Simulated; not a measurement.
RbH (rock salt)

```cif
data_H4Rb4
_chemical_formula_sum 'Rb4 H4'
_space_group_name_H-M_alt 'Fm-3m'
_space_group_IT_number 225
_space_group_name_Hall '-F 4 2 3'
_cell_length_a 6.00615
_cell_length_b 6.00615
_cell_length_c 6.00615
_cell_angle_alpha 90.000
_cell_angle_beta 90.000
_cell_angle_gamma 90.000
loop_
_atom_site_label
_atom_site_type_symbol
_atom_site_symmetry_multiplicity
_atom_site_Wyckoff_symbol
_atom_site_fract_x
_atom_site_fract_y
_atom_site_fract_z
_atom_site_occupancy
Rb1 Rb 4 b 0.50000 0.50000 0.50000 1
H1 H 4 a 0.00000 0.00000 0.00000 1
```
(The calculation used a cell of 2 atoms; values per cell refer to that cell.)

Grid over V/V₀ and (c/a)/(c/a)₀, subscript 0 meaning the relaxed cell; the conventional c axis lies along z; no internal relaxation.

Level of theory: r2SCAN (plane waves to 500 eV, PAW, scalar-relativistic). k mesh 10×10×10 (Γ-centred), Fermi-Dirac smearing 0.05 eV. Stress and pressure are positive under compression. RbH was relaxed with its symmetry unable to fall.

Changes of σxx (GPa) from the point V/V₀ = 1.000, (c/a)/(c/a)₀ = 1.000 when one coordinate moves alone (two changes are said to add if the coupling is within 5 % of the smaller one, nearly so within 20 %):

```csv
point,change
"V/V₀ = 1.000, (c/a)/(c/a)₀ = 0.920",-0.554
"V/V₀ = 1.000, (c/a)/(c/a)₀ = 0.960",-0.295
"V/V₀ = 0.920, (c/a)/(c/a)₀ = 1.000",1.179
"V/V₀ = 0.960, (c/a)/(c/a)₀ = 1.000",0.532
"V/V₀ = 1.040, (c/a)/(c/a)₀ = 1.000",-0.438
"V/V₀ = 1.080, (c/a)/(c/a)₀ = 1.000",-0.799
"V/V₀ = 1.000, (c/a)/(c/a)₀ = 1.040",0.330
"V/V₀ = 1.000, (c/a)/(c/a)₀ = 1.080",0.693
```

Problem. What is the change at V/V₀ = 0.920, (c/a)/(c/a)₀ = 0.960, where both move, and how far is it from the sum?

Solution. The sum of the single changes is 1.179 + (-0.295) = 0.884; the calculation gives 0.756, so the coupling contributes -0.128 (over 20 % of the smaller single change, not additive).

Problem. Do the two effects add at V/V₀ = 0.960, (c/a)/(c/a)₀ = 1.080? Give the computed change.

Solution. The sum of the single changes is 0.532 + (0.693) = 1.225; the calculation gives 1.348, so the coupling contributes 0.123 (over 20 % of the smaller single change, not additive).

Problem. Do the two effects add at V/V₀ = 1.080, (c/a)/(c/a)₀ = 0.920? Give the computed change.

Solution. The sum of the single changes is -0.799 + (-0.554) = -1.353; the calculation gives -1.171, so the coupling contributes 0.182 (over 20 % of the smaller single change, not additive).

(A scan under strain: stresses follow from slopes of the energy per volume, elastic moduli from its curvatures.)
